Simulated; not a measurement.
Input, command and steps of a relaxation.

```yaml
crystal:
  lattice:
    - [3.358660307, 0.0, 0.0]
    - [-1.6793301535, 2.9086851485, 0.0]
    - [0.0, 0.0, 3.6264604644]
  atoms:
    - { symbol: Li, position: [0.0, 0.0, 0.0] }
    - { symbol: Rh, position: [0.3333333333, 0.6666666667, 0.5] }
    - { symbol: Rh, position: [0.6666666667, 0.3333333333, 0.5] }
basis:
  ecutwfc: 500
kpoints:
  mp_grid: { grid: [6, 6, 6] }
hamiltonian:
  xc: r2scan
scf:
  occupations: { method: gaussian, width: 0.1 }
  lower_state_search: "off"
output:
  forces: true
  stress: true
  eigenvalues: true
relax:
  adjacent_minimum: "off"
  f_tol: 0.04
  max_steps: 70
  cell: { stress_tol: 0.4 }
```

```bash
dft run input.yaml --threads 1 --pin off --max-ram 2560MiB --backend cpu --events-out ev --progress --plain --runs-dir out
```

These are results of DFT r2SCAN, scalar-relativistic, plane waves, PAW, not measurements.

Of 15 frames 10 are shown, positions in Å and forces in eV/Å; the SCF threshold varies from step to step. Steps run on the plane waves of an earlier cell, with a Pulay correction in the pressure. The basis is chosen afresh for the last frame, the zero of the energies, and at times for earlier ones too; energy and pressure step there, also at an unchanged geometry. Here that happened at step 13 (-19 meV/atom, 2.1 GPa); the frames before carry an error of that size.

```xyz
3
Lattice="3.3587 0.0000 0.0000 -1.6793 2.9087 0.0000 0.0000 0.0000 3.6265" Properties=species:S:1:pos:R:3:forces:R:3 pbc="T T T" step=1 free_energy_over_end_meV_per_atom=3215.50 pressure_GPa=164.33
Li    0.0000    0.0000    0.0000    0.0000    0.0000    0.0000
Rh    0.0000    1.9391    1.8132    0.0000    0.0000    0.0000
Rh    1.6793    0.9696    1.8132    0.0000    0.0000    0.0000
3
Lattice="3.6864 0.0000 0.0000 -1.8432 3.1925 0.0000 0.0000 0.0000 3.6606" Properties=species:S:1:pos:R:3:forces:R:3 pbc="T T T" step=3 free_energy_over_end_meV_per_atom=1090.50 pressure_GPa=49.10
Li    0.0000    0.0000    0.0000    0.0000    0.0000    0.0000
Rh    0.0000    2.1284    1.8303    0.0000    0.0000    0.0000
Rh    1.8432    1.0642    1.8303    0.0000    0.0000    0.0000
3
Lattice="3.8543 0.0000 0.0000 -1.9272 3.3380 0.0000 0.0000 0.0000 3.6185" Properties=species:S:1:pos:R:3:forces:R:3 pbc="T T T" step=4 free_energy_over_end_meV_per_atom=670.26 pressure_GPa=20.71
Li    0.0000    0.0000    0.0000    0.0000    0.0000    0.0000
Rh    0.0000    2.2253    1.8093    0.0000    0.0000    0.0000
Rh    1.9272    1.1127    1.8093    0.0000    0.0000    0.0000
3
Lattice="4.0767 0.0000 0.0000 -2.0383 3.5305 0.0000 0.0000 0.0000 3.2686" Properties=species:S:1:pos:R:3:forces:R:3 pbc="T T T" step=6 free_energy_over_end_meV_per_atom=362.95 pressure_GPa=0.74
Li    0.0000    0.0000    0.0000    0.0000    0.0000    0.0000
Rh    0.0000    2.3537    1.6343    0.0000    0.0000    0.0000
Rh    2.0383    1.1768    1.6343    0.0000    0.0000    0.0000
3
Lattice="4.1308 0.0000 0.0000 -2.0654 3.5774 0.0000 0.0000 0.0000 3.0912" Properties=species:S:1:pos:R:3:forces:R:3 pbc="T T T" step=7 free_energy_over_end_meV_per_atom=245.08 pressure_GPa=-1.98
Li    0.0000    0.0000    0.0000    0.0000    0.0000    0.0000
Rh    0.0000    2.3849    1.5456    0.0000    0.0000    0.0000
Rh    2.0654    1.1925    1.5456    0.0000    0.0000    0.0000
3
Lattice="4.2100 0.0000 0.0000 -2.1050 3.6460 0.0000 0.0000 0.0000 2.7363" Properties=species:S:1:pos:R:3:forces:R:3 pbc="T T T" step=9 free_energy_over_end_meV_per_atom=44.88 pressure_GPa=-0.86
Li    0.0000    0.0000    0.0000    0.0000    0.0000    0.0000
Rh    0.0000    2.4306    1.3682    0.0000    0.0000    0.0000
Rh    2.1050    1.2153    1.3682    0.0000    0.0000    0.0000
3
Lattice="4.2531 0.0000 0.0000 -2.1265 3.6833 0.0000 0.0000 0.0000 2.6372" Properties=species:S:1:pos:R:3:forces:R:3 pbc="T T T" step=10 free_energy_over_end_meV_per_atom=22.15 pressure_GPa=-0.37
Li    0.0000    0.0000    0.0000    0.0000    0.0000    0.0000
Rh    0.0000    2.4555    1.3186    0.0000    0.0000    0.0000
Rh    2.1265    1.2278    1.3186    0.0000    0.0000    0.0000
3
Lattice="4.2617 0.0000 0.0000 -2.1308 3.6907 0.0000 0.0000 0.0000 2.6152" Properties=species:S:1:pos:R:3:forces:R:3 pbc="T T T" step=12 free_energy_over_end_meV_per_atom=21.25 pressure_GPa=0.00
Li    0.0000    0.0000    0.0000    0.0000    0.0000    0.0000
Rh    0.0000    2.4605    1.3076    0.0000    0.0000    0.0000
Rh    2.1308    1.2302    1.3076    0.0000    0.0000    0.0000
3
Lattice="4.2617 0.0000 0.0000 -2.1308 3.6907 0.0000 0.0000 0.0000 2.6152" Properties=species:S:1:pos:R:3:forces:R:3 pbc="T T T" step=13 free_energy_over_end_meV_per_atom=2.01 pressure_GPa=2.09
Li    0.0000    0.0000    0.0000    0.0000    0.0000    0.0000
Rh    0.0000    2.4605    1.3076    0.0000    0.0000    0.0000
Rh    2.1308    1.2302    1.3076    0.0000    0.0000    0.0000
3
Lattice="4.2906 0.0000 0.0000 -2.1453 3.7157 0.0000 0.0000 0.0000 2.6089" Properties=species:S:1:pos:R:3:forces:R:3 pbc="T T T" step=15 free_energy_over_end_meV_per_atom=0.00 pressure_GPa=0.19
Li    0.0000    0.0000    0.0000    0.0000    0.0000    0.0000
Rh    0.0000    2.4772    1.3044    0.0000    0.0000    0.0000
Rh    2.1453    1.2386    1.3044    0.0000    0.0000    0.0000
```

The start puts this composition into another compound's structure type, which needn't suit it. At the end the space group is P6/mmm (tolerance 0.05 Å).

The run took 57 s on 1 thread of Intel(R) Xeon(R) Platinum 8488C (Sapphire Rapids), with other jobs on the host, peak memory 0.46 GiB.

The k mesh is coarse.